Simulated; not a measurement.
For a tunnel junction or a leaky gate film, the slowest evanescent state at the electrodes' Fermi level sets the resistance.

The yardstick is MgO. The Fermi level is put at mid-gap. Of the planes computed for each crystal, the one with the slowest decay is listed. Wanted: the thickness for 6 decades of attenuation, and how many decades a 2.0 nm film gains over the reference.

Levels of theory: plane, in the cell as filed, gap, decay constant k, slowest state: r²SCAN, complex band structure, on cells taken as filed or relaxed beforehand.

Not checked to be the ambient phase: ZnS (P3m1, hP28); ReNH4O4 (I4₁/a, tI40). Cells under pressure at the level used (negative: too large): ReNH4O4 (I4₁/a, tI40) −3 GPa. Spin–orbit coupling is left out unless named; in separate runs it moves the gap by CdIn2Te4 −0.27 eV (r²SCAN); no shift is given for ReNH4O4 (I4₁/a, tI40).

| crystal | plane, in the cell as filed | gap on the mesh (eV) | k at mid-gap (1/Å) | planes computed | slowest state |
|---|---|---|---|---|---|
| CdIn2Te4 (I-4) | (001) | 1.35 | 0.119 | 1 | at Γ |
| ZnS (P3m1, hP28) | (001) | 2.72 | 0.174 | 1 | at Γ |
| ReNH4O4 (I4₁/a, tI40) | (001) | 4.58 | 0.589 | 1 | at Γ |
| MgO (rock salt), reference | (111) | 5.76 | 0.362 | 3 | at Γ |

Model: decades per nm = 2k × 10 Å/ln 10 = 8.686 k; thickness = 6/(decades per nm); extra decades of a 2.0 nm film = 2.0 × (row − reference).

### Question
From the table, find decades per nm, thickness and decades beyond the reference for ZnS (P3m1, hP28).

### Answer

decades per nm: 8.686 × 0.174 = 1.511; thickness: 6/1.511 = 3.97 nm; decades beyond the reference: 2.0 × (1.511 − 3.144) = −3.3.

### Question
Which order results for decades per nm (highest first)?

### Answer
The same steps for every row:

| crystal | decades per nm | thickness (nm) | decades beyond the reference |
|---|---|---|---|
| CdIn2Te4 (I-4) | 1.034 | 5.80 | −4.2 |
| ZnS (P3m1, hP28) | 1.511 | 3.97 | −3.3 |
| ReNH4O4 (I4₁/a, tI40) | 5.116 | 1.17 | 3.9 |
| MgO (rock salt), reference | 3.144 | 1.91 | 0.0 |

Ranking by decades per nm, highest first: ReNH4O4 (I4₁/a, tI40) (5.116 ± 0.31), MgO (3.144 ± 0.19), ZnS (P3m1, hP28) (1.511 ± 0.091), CdIn2Te4 (1.034 ± 0.062). The ± follows from allowances picked for this note (decay constant k 6 %), carried to first order and added in quadrature; ≈ joins neighbours closer than their two ± added in quadrature. 1 of the 3 others clearly beat the reference on this figure.

The gaps are the functional's own, as a rule smaller than measured ones, and k shrinks with them; planes not computed could decay more slowly; interface matching and symmetry filtering by the electrodes are not included. Where several phases of a formula are at hand, those over 0.1 eV/atom above the lowest were not drawn (by r²SCAN where it compared them, else by the largest value; a layered or molecular lowest phase counts only with a dispersion term); other phases could lie lower still. Crystals of Pb, Bi, Tl or Hg, those whose gap spin–orbit coupling moves by over 0.3 eV, and those of Te, I or Sb with no such test at hand were not drawn. The rows are a sample and no shortlist: familiar crystals first, some related and some not, whatever their agreement with measurement; tables with many equal figures were not kept. Limits of the draw: gap over 1 eV, no layered crystals, primitive or conventional cells alone; no unfamiliar magnets, and cubic perovskites only if shown or known to be stable. As a rule kept out of such tables: 4f compounds, open-shell compounds run without a Hubbard term, cells found unstable in the tests at hand, cells close to a higher symmetry, and runs set to a pressure or over 12 % in volume from the crystal's fullest run.
